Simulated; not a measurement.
YB12, in the lowest of the structures calculated here: Fm-3m (No. 225), cF52; a = 7.4575 Å, b = 7.4575 Å, c = 7.4575 Å, α = 90.00°, β = 90.00°, γ = 90.00°; Y 4a (0.000, 0.000, 0.000); B 48i (0.169, 0.169, 0.500). Computed with PBEsol (plane waves to 420 eV, PAW, scalar-relativistic). Element references, the lowest calculated here: Y (R-3m, not the ambient form), B (R-3m).

Total energies (eV/atom, σ → 0; comparable only within this code, potentials and settings):

```csv
phase,E (eV/atom)
YB12 (Fm-3m),-433.114
Y (R-3m),-3795.074
B (R-3m),-152.668
YB6 (Pm-3m),-673.413
```

### Question
What is the formation energy of this Fm-3m form of YB12 from the elements?

### Answer
E_f = -433.114 − [1 × (-3795.074) + 12 × (-152.668)] / 13 = -0.26 eV/atom (-3.4 eV per formula unit).

### Question
Is it stable against the other phases calculated?

### Answer
Yes: the most favourable decomposition, YB12 → 6 B + YB6 (YB6 Pm-3m, B R-3m), costs 0.05 eV/atom.

### Question
Over what range of chemical potentials is YB12 stable among the phases calculated here? Give the corners of its window as Δμ = μ − μ(element).

### Answer
| in equilibrium with | Δμ(B) (eV) | Δμ(Y) (eV) |
|---|---|---|
| B | 0.0 | -3.4 |
| YB6 | -0.1 | -2.2 |

At every corner Σ nΔμ equals the formation energy, about -3.4 eV per formula unit; the corners carry the error of several atoms' energies, a few 0.01 eV.

Hull of the energies calculated here, no anion corrections, zero temperature, no zero-point energy; an uncalculated phase could lie lower. Values are rounded to 0.01 eV/atom. The compounds carry no spin polarisation.
